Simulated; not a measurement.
GaN:
```
GaN
1.0
    0.00000     2.13404     2.13404
    2.13404     0.00000     2.13404
    2.13404     2.13404     0.00000
N Ga
1 1
Direct
  0.00000   0.00000   0.00000
  0.50000   0.50000   0.50000
```

Plane-wave PAW PBE gives a gap of 0.41 eV without spin–orbit coupling, maximum on the K–Γ line, 53 % of the way from K, minimum at X.

What happens when spin–orbit coupling is switched on?

The gap stays essentially unchanged, to 0.41 eV; maximum on the K–Γ line, 53 % of the way from K, minimum at X.

Give the electron effective mass with spin–orbit coupling.

0.17, 0.17, 0.45 mₑ (principal values).

Give the Z2 indices of the occupied bands with spin–orbit coupling.

0;(000).

Space group Fm-3m (rock salt). This is a known high-pressure phase of the composition, computed here at zero pressure and temperature. The PBE relaxation kept the symmetry of its start; phonons on a q-mesh show no instability.

Potentials: the later of the program's two PAW sets.
